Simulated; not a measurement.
Ge$_{3}$N$_{4}$:
```
CELL_PARAMETERS angstrom
      0.00000     4.10772     4.10772
      4.10772     0.00000     4.10772
      4.10772     4.10772     0.00000
ATOMIC_POSITIONS crystal
  Ge 0.62500 0.62500 0.62500
  Ge 0.12500 0.62500 0.62500
  Ge 0.62500 0.12500 0.62500
  Ge 0.62500 0.62500 0.12500
  Ge 0.25000 0.25000 0.25000
  Ge 0.00000 0.00000 0.00000
  N  0.86690 0.86690 0.86690
  N  0.39930 0.86690 0.86690
  N  0.86690 0.39930 0.86690
  N  0.86690 0.86690 0.39930
  N  0.38310 0.38310 0.38310
  N  0.85070 0.38310 0.38310
  N  0.38310 0.85070 0.38310
  N  0.38310 0.38310 0.85070
```

Relaxed with r²SCAN. Special points in fractions of this cell's reciprocal vectors: Γ (0.000, 0.000, 0.000); X (0.500, 0.000, 0.500); U (0.625, 0.250, 0.625); K (0.375, 0.375, 0.750); L (0.500, 0.500, 0.500); W (0.500, 0.250, 0.750).

### Question
List the band energies nearest the valence-band maximum at these points for DFT-r²SCAN with PAW potentials.

### Answer
In eV from the valence-band maximum; about four levels below and three above (degenerate sets whole), none deeper than 8.9 eV; points with the same levels are listed once.

```csv
k,below,above
Γ,-0.34 -0.34 -0.03 -0.03 -0.03,2.68 2.68 2.68
X,-1.01 -1.01 -0.19 -0.19,5.55 5.55 6.29 6.29
U,-1.52 -1.20 -0.64 -0.06,5.58 5.65 6.31
L,-0.71 -0.71 -0.62 -0.11 -0.11,4.25 4.46 5.51 5.51
W,-1.22 -1.22 -0.45 -0.45,5.96 5.96 6.52 6.52
```

Space group Fd-3m. Symmetry was held in the r²SCAN relaxation. Spin–orbit coupling is left out wherever it is not named.

Potentials: the later of the program's two PAW sets.
